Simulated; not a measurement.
A starting guess for EuO:

```
CELL_PARAMETERS angstrom
      0.00000     2.57195     2.57195
      2.57195     0.00000     2.57195
      2.57195     2.57195     0.00000
ATOMIC_POSITIONS crystal
  Eu 0.00000 0.00000 0.00000
  O  0.50000 0.50000 0.50000
```
Starting moments (μB, in the order of the atoms Eu O): 7.0 0.0.

Q: What pressure does plane-wave PAW PBE find here?

A: -4.1 GPa.

Q: Cell and atoms are relaxed under the start's symmetry. What changes?

A: The volume shrinks by 4.6 % and the energy changes by -10 meV/atom; space group Fm-3m. Structure at the end of this first relaxation, on a coarse k-mesh:
```
CELL_PARAMETERS angstrom
      0.00000     2.53182     2.53182
      2.53182     0.00000     2.53182
      2.53182     2.53182     0.00000
ATOMIC_POSITIONS crystal
  Eu 0.00000 0.00000 0.00000
  O  0.50000 0.50000 0.50000
```

Symmetry was held in the PBE relaxation. The runs shown start from the moments given; the last run of the workflow is ferromagnetic, chosen from 3 collinear starts compared on coarse meshes (ties went to the first, and starts can fall back to one state), not a proven ground state. Textbook magnetic order: ferromagnetic. Caveat: open 4f shells can settle in a state that is not the lowest. No Hubbard U is applied, and PBE makes EuO a metal here, whereas the real compound is a semiconductor; the relaxed cell belongs to this metallic state. Spin–orbit coupling is left out wherever it is not named.

Potentials: the later of the program's two PAW sets.
